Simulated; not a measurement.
KNbO3 (cubic perovskite)

```
KNbO3
1.0
    4.02662     0.00000     0.00000
    0.00000     4.02662     0.00000
    0.00000     0.00000     4.02662
K Nb O
1 1 3
Direct
  0.00000   0.00000   0.00000
  0.50000   0.50000   0.50000
  0.00000   0.50000   0.50000
  0.50000   0.50000   0.00000
  0.50000   0.00000   0.50000
```

Equation-of-state scan: isotropic scaling of the cell above, V₀ being its volume. Symmetry pins the atoms to their sites.

These are PBE (plane waves to 420 eV, PAW, scalar-relativistic) values and carry that method's errors. k mesh 8×8×8 (Γ-centred), Fermi-Dirac smearing 0.05 eV. Energies are smeared free energies. Compression counts positive. KNbO3 is run without spin polarisation. KNbO3 was relaxed with its symmetry unable to fall. The PAW data are the program's earlier set. This is a high-temperature form of KNbO3. ΔE is measured from the relaxed starting cell.

```
a (Å)   ΔE (meV/atom)  P (GPa)
------  -------------  -------
3.9444           28.8     12.5
3.9584           19.7     10.1
3.9722           12.4      7.9
3.9859            6.8      5.7
3.9996            3.0      3.7
4.0132            0.7      1.8
4.0266            0.0      0.0
4.0400            0.7     -1.7
4.0533            2.7     -3.3
4.0665            6.1     -4.9
4.0796              ?     -6.3
4.0926              ?     -7.7
4.1056              ?     -9.0
```

### Question
Some entries are withheld; supply them.

### Answer

- 4.0796, ΔE (meV/atom): 10.6
- 4.0926, ΔE (meV/atom): 16.4
- 4.1056, ΔE (meV/atom): 23.1

(A scan under strain: stresses follow from slopes of the energy per volume, elastic moduli from its curvatures.)
